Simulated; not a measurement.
YN (rock salt), conventional cell a = b = c = 4.856 Å, α = β = γ = 90.00°. The calculation uses the primitive cell of 2 atoms, to which meshes and values per cell refer.

The relaxed cell is deformed in two ways at once: its volume V is scaled, and at that volume it is stretched along z (the c axis of the conventional cell) so that c/a changes. Fractional atomic positions are held.

All values below come from PBEsol (plane waves to 420 eV, PAW, scalar-relativistic). k mesh 12×12×12 (Γ-centred), Fermi-Dirac smearing 0.05 eV. E stands for the smeared free energy. As the smearing reaches across the gap at some points, the response to shear is sensitive to the k mesh, so small differences along c/a are uncertain. The relaxation of YN began in P3_121 and ended in this group. YN is run without spin polarisation. YN was relaxed with its symmetry unable to fall. The last digit holds for this mesh only.

Changes of ΔE (eV/atom) from the point V/V₀ = 1.000, (c/a)/(c/a)₀ = 1.000 when one coordinate moves alone (two changes are said to add if the coupling is within 5 % of the smaller one, nearly so within 20 %):

```tsv
point	change
V/V₀ = 1.000, (c/a)/(c/a)₀ = 0.880	0.1524
V/V₀ = 1.000, (c/a)/(c/a)₀ = 0.940	0.0325
V/V₀ = 0.960, (c/a)/(c/a)₀ = 1.000	0.0131
V/V₀ = 0.980, (c/a)/(c/a)₀ = 1.000	0.0032
V/V₀ = 1.020, (c/a)/(c/a)₀ = 1.000	0.0030
V/V₀ = 1.040, (c/a)/(c/a)₀ = 1.000	0.0114
V/V₀ = 1.000, (c/a)/(c/a)₀ = 1.060	0.0253
V/V₀ = 1.000, (c/a)/(c/a)₀ = 1.120	0.0919
```

Do the two effects add at V/V₀ = 1.040, (c/a)/(c/a)₀ = 1.060? Give the computed change.

The sum of the single changes is 0.0114 + (0.0253) = 0.0367; the calculation gives 0.0324, so the coupling contributes -0.0043 (over 20 % of the smaller single change, not additive).

What is the change at V/V₀ = 1.040, (c/a)/(c/a)₀ = 0.880, where both move, and how far is it from the sum?

The sum of the single changes is 0.0114 + (0.1524) = 0.1638; the calculation gives 0.1415, so the coupling contributes -0.0223 (over 20 % of the smaller single change, not additive).

(Under strain, the slope of the energy per volume gives the stress and its curvature an elastic modulus.)
